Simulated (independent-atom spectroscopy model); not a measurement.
Hf₅Ir₃: calculated X-ray and electron spectroscopy data

Density 16.315 g/cm³ (from a DFT-relaxed cell); formula mass 1470 g/mol; mass fractions Hf 60.8 %, Ir 39.2 %.

**Microprobe k-ratios.** Simulated microprobe data: single-scattering Monte Carlo (8000 tracks, Dirac elastic cross sections, Joy-Luo stopping), k-ratios against notional pure-element standards, absorption on the way out, no fluorescence or Coster-Kronig feeding. H to Be give no line.

Beam 15 keV at normal incidence, take-off angle 40°.

```csv
line,mass share (%),k-ratio,k / mass fraction,escaping fraction,mean depth (nm)
Hf Lα,60.8,0.611,1.01,0.97,71
Ir Mα,39.2,0.276,0.70,0.53,110
```

**Electron backscattering and penetration.** Simulated by single-scattering Monte Carlo in a thick homogeneous target (6000 tracks per energy, so values carry statistical noise): Dirac partial-wave elastic cross sections of free atoms and continuous slowing down by the Joy-Luo formula, without straggling or secondary electrons. Tracks are followed down to 3 % of the beam energy or 100 eV, whichever is larger.

Beam tilt 45° from the normal.

```
beam (keV)  backscatter coefficient  mean exit energy / beam energy  depth holding 99 % of tracks (nm)  median deposition depth (nm)  radius holding 90 % of exits (nm)
         5                     0.53                            0.77                                 74                            19                                 39
        10                     0.54                            0.79                                200                            54                                110
        20                     0.56                            0.80                                580                           160                                320
```

Of two timed runs behind this (inputs of 16 atoms), the shorter took 0.71 s of wall time and the longer 1 s, on one thread of Intel Xeon at 2.6 GHz (Ice Lake). The hosts were shared with other jobs, which can slow a run.
